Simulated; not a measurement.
CdWO₄:
```cif
data_Cd2O8W2
_chemical_formula_sum 'Cd2 W2 O8'
_space_group_name_H-M_alt 'P2/c'
_space_group_IT_number 13
_space_group_name_Hall '-P 2yc'
_cell_length_a 5.03552
_cell_length_b 5.89611
_cell_length_c 5.06898
_cell_angle_alpha 90.000
_cell_angle_beta 91.222
_cell_angle_gamma 90.000
loop_
_space_group_symop_operation_xyz
  'x, y, z'
  '-x, -y, -z'
  '-x, y, -z+1/2'
  'x, -y, z+1/2'
loop_
_atom_site_label
_atom_site_type_symbol
_atom_site_symmetry_multiplicity
_atom_site_Wyckoff_symbol
_atom_site_fract_x
_atom_site_fract_y
_atom_site_fract_z
_atom_site_occupancy
Cd1 Cd 2 f 0.50000 0.30741 0.25000 1
W1 W 2 e 0.00000 0.17818 0.75000 1
O1 O 4 g 0.20156 0.09592 0.44983 1
O2 O 4 g 0.24176 0.63043 0.38493 1
```

Relaxed at zero pressure with plane-wave PAW r²SCAN.

Task: The volume is raised by 6 % and shape and atoms relax at that volume. What pressure results, and how do the axes share the change?

Result: -6.2 GPa; a 1.6 %, b 3.4 %, c 0.9 %; the energy rises by 16 meV/atom.

Task: Give the new structure.

Result: 
Space group P2/c (No. 13); a = 5.1163 Å, b = 6.0954 Å, c = 5.1157 Å, α = 90.00°, β = 91.36°, γ = 90.00°

```
atom  site  symmetry       x       y       z
----  ----  --------  ------  ------  ------
Cd      2f         2  0.5000  0.3042  0.2500
W       2e         2  0.0000  0.1744  0.7500
O       4g         1  0.1977  0.0968  0.4500
O       4g         1  0.2396  0.6411  0.3858
```

The phase is kept; no other phase was compared at this pressure.

The workflow started from a Materials Project entry (that database holds measured and hypothetical structures alike); the Crystallography Open Database files this formula in space group No. 13, but the cells were not matched. Its standing as an ambient phase is unchecked. Symmetry was held in the r²SCAN relaxation; its stability against distortions is not shown here. The run is not spin-polarised. No Hubbard U is applied. Spin–orbit coupling is left out wherever it is not named.

Potentials: the later of the program's two PAW sets.
